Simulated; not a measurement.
Relaxed KNbO3 (tetragonal-perovskite type, space group P4mm):

```
KNbO3
1.0
    3.97534     0.00000     0.00000
    0.00000     3.97534     0.00000
    0.00000     0.00000     4.10753
Nb K O
1 1 3
Direct
  0.50000   0.50000   0.45237
  0.00000   0.00000   0.93526
  0.50000   0.50000   0.90159
  0.50000   0.00000   0.40839
  0.00000   0.50000   0.40839
```

In each cell atom 5 (O, nearest neighbour Nb at 1.996 Å; its periodic images, 4.0 Å or more away, move with it) moves by s·(0.577, 0.577, 0.577) (along Cartesian [111]), the rest being held.

All values below come from r2SCAN (plane waves to 500 eV, PAW, scalar-relativistic). k mesh 7×7×7 (Γ-centred), Fermi-Dirac smearing 0.05 eV. E stands for the smeared free energy. KNbO3 is run without spin polarisation. KNbO3 was relaxed with its symmetry unable to fall. This is a high-temperature form of KNbO3. The zero of ΔE is the undisplaced structure.

```tsv
s (Å)	ΔE (meV/cell)
-0.200	127.2
-0.160	withheld
-0.120	45.0
-0.080	19.9
-0.040	5.0
0.000	0.0
0.040	5.0
0.080	20.1
0.120	45.6
0.160	82.1
0.200	130.3
```

Q: Fit a polynomial form (powers 2, 3, 4) to the given rows and predict ΔE at s = -0.160.

A: Least squares on the 10 given rows: ΔE = (3105)·s² + (191.9)·s³ + (2851)·s⁴, in meV/cell with s in Å; root-mean-square residual 0.03 meV/cell. At -0.160 the fit gives 80.6 meV/cell; the calculation gives 80.6 meV/cell, the same to the digits shown. The quadratic term alone would give 79.5 meV/cell.

(A displaced cell: forces are minus the slopes of the energy, force constants its curvatures, and phonons follow from these.)
